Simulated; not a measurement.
KMgF$_{3}$ (cubic perovskite), relaxed and computed with several functionals (plane waves, PAW). Much of their spread follows the volume that each gives.

```
functional  V (Å³/atom)  highest Γ mode, no LO–TO term (cm⁻¹)
----------  -----------  ------------------------------------
r²SCAN            12.62                                   475
PBEsol            12.72                                   462
PBE               13.33                                   421
LDA               11.94                                     ?
```

Q: Fit a straight line to ln ω against ln V and predict the withheld value.

A: Least squares on the 3 shown rows: ln ω = -2.13 × ln V + (11.558), with a scatter below 1 %. For LDA this gives 532. The run itself gave 513, outside the scatter. But LDA's volume lies below all the fitted ones, and three rows from different functionals fix the slope only loosely, so such a miss is no surprise.

All cells were relaxed under the symmetry of their starts (and spin orders); stability against distortions was not tested throughout.

Potentials: the later of the program's two PAW sets.

The program is a plane-wave DFT code.
